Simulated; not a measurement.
# Calculated with an electronic-structure code: NaAg2, single run

The command:

```bash
dft run input.yaml --threads 1 --pin off --max-ram 2560MiB --backend cpu --events-out ev --progress --plain --runs-dir out
```

The input file (plane waves):

```yaml
crystal:
  lattice:
    - [0.00990348, 4.06306014, 4.15436831]
    - [4.03051102, 0.01986161, 4.14440917]
    - [4.06786717, 4.09045816, -0.01749453]
  atoms:
    - { symbol: Ag, position: [0.634711, 0.61987, 0.641803] }
    - { symbol: Ag, position: [0.121851, 0.635423, 0.631639] }
    - { symbol: Ag, position: [0.604082, 0.648354, 0.100516] }
    - { symbol: Ag, position: [0.644237, 0.056238, 0.67374] }
    - { symbol: Na, position: [0.983667, 0.030296, 0.954232] }
    - { symbol: Na, position: [0.226762, 0.271262, 0.237358] }
kpoints:
  mp_grid: { grid: [4, 4, 4], shift: [0.5, 0.0, 0.5] }
magnetization:
  spin_polarized: false
scf:
  occupations: { method: fermi_dirac }
hamiltonian:
  pseudopotentials: { kind: paw, source: dft }
  xc: pbesol
  hubbard: { sites: [{ species: Ag, l: d, u_eff: 4.0 }], double_counting: amf }
basis:
  ecutwfc: "800 eV"
output:
  forces: true
  stress: true
  eigenvalues: true
```

Origin of the cell: a known structure type with other elements, at an estimated volume, so it need not be a known compound.

The smearing width isn't typed, so it takes its default of 0.1 eV.

Output (shortened):

```
Ag: projections on atomic orbitals take those of the free atom [Ar 3d10] 4s2 4p6 4d10 5s1, of charge +0.00 (hamiltonian.pseudopotentials.projection_atoms); the dataset's partial waves leave a […]
Na: projections on atomic orbitals take those of the free atom [He] 2s2 2p6 3s1, of charge +0.00 (hamiltonian.pseudopotentials.projection_atoms); the dataset's partial waves leave at most 1.8 […]
Pseudopotentials: kind: paw
Pseudopotential: Ag, paw, valence charge 19, recommended cutoff 480 eV (normal), Ag.paw
Pseudopotential: Na, paw, valence charge 9, recommended cutoff 700 eV (normal), Na.paw
Functional definition: PBEsol
  exchange = pbesol_x
  correlation = pbesol_c
Crystal: 6 atoms, lattice volume = 136.773 Å³
Basis set: ecut = 800 eV, 7039 PW (Γ), exchange–correlation on 120×120×120 points (8 copies of the dense FFT grid, shifted against one another)
Bands: 57, of which v1, the nominal top of the filled ones, is band 47 counted from 1 (46 counted from 0)
Symmetry: 1 space group operations
Space group: P1 (ITA 1), of the structure as read, at distance tolerance 5.2e-5 Å
k-points: 32 of 64 (time reversal used)
[… 6 lines left out …]
Initial density: superposition of atomic densities (chi_scale 0.1, normalization cell, long waves kept (reshape's long-wave potential 0.00 eV rms))
Functional: x = pbesol(κ = 0.804, μ = 0.123457), c = pbesol(β = 0.046)
SCF iter   1: F=—  HF=-33099.958356 eV  Δρ=9.04e-2  dr2=1.45e1  defer=41
SCF iter   2: F=—  HF=-33100.031606 eV  Δρ=8.59e-2  dr2=7.69e0  defer=58
SCF iter   3: F=—  HF=-33095.892020 eV  Δρ=1.04e-2  dr2=6.46e-2  defer=56
SCF iter   4: F=—  HF=-33095.834460 eV  Δρ=2.36e-3  dr2=6.35e-3  defer=56
SCF iter   5: F=—  HF=-33095.832822 eV  Δρ=1.09e-3  dr2=1.93e-3  defer=56
SCF iter   6: F=—  HF=-33095.832204 eV  Δρ=2.53e-4  dr2=1.14e-4  defer=56
SCF iter   7: F=—  HF=-33095.832195 eV  Δρ=1.08e-4  dr2=1.16e-5  defer=56
SCF iter   8: F=—  HF=-33095.832110 eV  Δρ=1.46e-5  dr2=3.44e-7  defer=56
SCF iter   9: F=—  HF=-33095.832110 eV  Δρ=1.05e-5  dr2=1.73e-7
SCF iter  10: F=-33095.832110 eV  HF=-33095.832110 eV  Δρ=2.73e-6  dr2=8.55e-9
SCF 1 converged in 10 iterations: F = -33095.832110 eV  dr2 = 8.55e-9
SCF converged after 10 iterations
Free energy (F): -33095.832110 eV
Harris-Foulkes:  -33095.832110 eV  (|F-HF|=3.45e-9)
Internal energy: -33095.760908 eV  (E = F + TS)
E sigma→0 (E₀):  -33095.796509 eV
Entropy (-TS):   -0.071203 eV (-11.867 meV/atom)
Fermi energy:    9.948975 eV
--- Per-component energies (eV) ---
  E_band       = -1808.341552
  E_kinetic    = 2742.083904
  E_local      = -16303.626369  (includes V_loc(G=0)·N_el)
  E_nonlocal   = 1114.125154
  E_hartree    = 5812.006314
  E_xc         = -754.211577
  E_vxc        = -975.825498  (∫ρ·V_xc dr)
  E_hubbard    = -0.002015  (on-site DFT+U / exact-exchange correction)
  E_vhub       = -0.004030  (the Hubbard potential's part of the band-sum identity)
  E_paw        = -15070.314594  (= ΣΔE_a)
  E_vpaw       = -9.102717  (= ΣTr[D̂ρ^β])
  E_aug_tail   = 0.000250  (compensation charges beyond the density's cutoff)
  E_ewald      = -10637.215517
  E_core_change = 1.393542  (= ΣΔE_core)
  E_smearing   = -0.071203  (= −TS)
  Σ components = -33095.832110   (vs F -33095.832110, Δ=0.00e0)
DFT+U double counting: amf (around mean field; hamiltonian.hubbard.double_counting)
--- Forces (eV/Å), atoms counted from 1 ---
  atom   1  Ag    -1.016478    -0.826079    -0.672119
  atom   2  Ag    -1.046655     0.789664     0.325399
  atom   3  Ag     0.763898     1.974637    -1.724904
  atom   4  Ag     1.184421    -2.337122     2.096920
  atom   5  Na     0.129617     0.339349    -0.028879
  atom   6  Na    -0.014810     0.059564     0.003590
  max |Σ_I F_I| component: 1.20e-5 eV/Å
--- Stress (GPa, compression-positive) ---
       -2.071111      -0.234738       0.445273
       -0.234738       0.764353      -2.332742
        0.445273      -2.332742      -1.538833
  P = ⅓ Tr σ = -0.9485 GPa (-9.485 kbar)
Occupation matrices written to <dir>
```

Caveats: the k mesh is coarse if the cell is a metal.

Time: 93 s on 1 thread of Arm Neoverse V1, with other jobs on the host, peak memory 1 GiB, from the program's own first density.
